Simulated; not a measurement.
Input:

KTaO3:
```
CELL_PARAMETERS angstrom
      3.98413     0.00000     0.00000
      0.00000     3.98413     0.00000
      0.00000     0.00000     3.98413
ATOMIC_POSITIONS crystal
  K  0.50000 0.50000 0.50000
  Ta 0.00000 0.00000 0.00000
  O  0.00000 0.50000 0.00000
  O  0.50000 0.00000 0.00000
  O  0.00000 0.00000 0.50000
```

This is the PBEsol-relaxed structure.

Problem. All from PBEsol (plane waves, PAW), unless another level is named. Predict the Born charges (a third of the trace).

Solution. K +1.15, Ta +8.71, O -3.29 e.

Problem. What about the electronic dielectric constant ε∞ (DFPT)?

Solution. 5.44.

Space group Pm-3m (cubic perovskite). The PBEsol relaxation kept the symmetry of its start. The run is not spin-polarised. Scalar-relativistic: spin–orbit coupling is off unless named, which matters more the heavier the elements.

Potentials: the earlier of the program's two PAW sets. The files were generated under PBE; for other functionals the program regenerates the frozen cores, and for LDA and PBEsol the local potential too.
